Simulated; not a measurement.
CaGaSi in space group P-6m2 (No. 187; Ca on 1e, Ga on 1b, Si on 1d), the unnamed program at the r²SCAN level (PAW), all energies at zero smearing, with the estimated change up to a 700 eV cutoff added, with one set of potentials and settings (totals compare only within such a set). Cell of 3 atoms (1 Ca, 1 Ga, 1 Si): -6252.603 eV.

```csv
element,reference phase,E (eV/atom)
Ca,"Fm-3m, 1 atoms in the cell",-1821.6752
Ga,"Cmce, 4 atoms in the cell",-3790.2689
Si,"Fd-3m, 2 atoms in the cell",-639.0667
```

Formation energy per atom, worked out: (-6252.603 − 1×(-1821.6752) − 1×(-3790.2689) − 1×(-639.0667))/3 = -0.531 eV/atom (-51 kJ per mol of atoms), at 0 K, without zero-point energy or fitted corrections.

The first step of the workflow began from a Materials Project structure, measured or hypothetical; the Crystallography Open Database copy checked does not list it. With Ga and Si taken as one species the cell has the higher symmetry P6/mmm, so it may be an ordered model of a mixed-site phase. Its standing as an ambient phase is unchecked. Symmetry was held in the r²SCAN relaxation; whether a distortion lowers the energy is not shown. The references are the lowest solids computed at this level, not always the standard phases.

Potentials: the later of the program's two PAW sets.
